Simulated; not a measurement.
Lu2Ni2I with hamiltonian.hubbard, scf.max_iter changed

All numbers are calculated (PBE, no spin polarisation, no spin-orbit coupling; PAW set soft_2, 420 eV, k-mesh 9×9×4), not measured. These are the settings of the reference run.

Cell:

```yaml
crystal:
  lattice:
    - [3.97554, 0.00000, 0.00000]
    - [-1.98777, 3.44292, 0.00000]
    - [0.00000, 0.00000, 8.27400]
  atoms:
    - { symbol: I, position: [0.66667, 0.33333, 0.50000] }
    - { symbol: Lu, position: [0.00000, 0.00000, 0.20370] }
    - { symbol: Lu, position: [0.00000, 0.00000, 0.79630] }
    - { symbol: Ni, position: [0.33333, 0.66667, 0.00000] }
    - { symbol: Ni, position: [0.66667, 0.33333, 0.00000] }
```

The reference run of this cell is solved again as a single point with these keys changed:

| key | reference run | changed run |
| --- | --- | --- |
| hamiltonian.hubbard | not typed | {sites: [{species: Ni, l: d, u_eff: 20.0}]} |
| scf.max_iter | not typed | 60 |

Task: How does the changed run end?

Result: 

```
            quantity  reference run  changed run
      pressure (GPa)            0.0          3.5
largest force (eV/Å)           0.00         0.34
gap on the mesh (eV)           0.00         0.00
```

The Hamiltonian isn't the same, so energies aren't compared. It took 19 iterations. The change was made on purpose as a fault (an enormous or negative U); the changed values aren't properties of Lu2Ni2I.

Caveats: the reference run: a metal with Cr, Mn, Fe, Co or Ni was run without spin, and may be magnetic; a single point, atoms not relaxed again; a change of U can also leave the f or d shell in another state.

Timing: of two timed runs behind this (inputs of 5 atoms), the shorter took 7.9 s of wall time and the longer 21 s, on 8 threads of Arm Neoverse V2. Among them: PBE cell relaxation, 21 s. Launch command: `dft run input.yaml --threads 8 --pin off --max-ram 14336MiB --backend cpu --events-out ev --progress --plain --runs-dir out`. The hosts were shared with other jobs. The program was a development build.
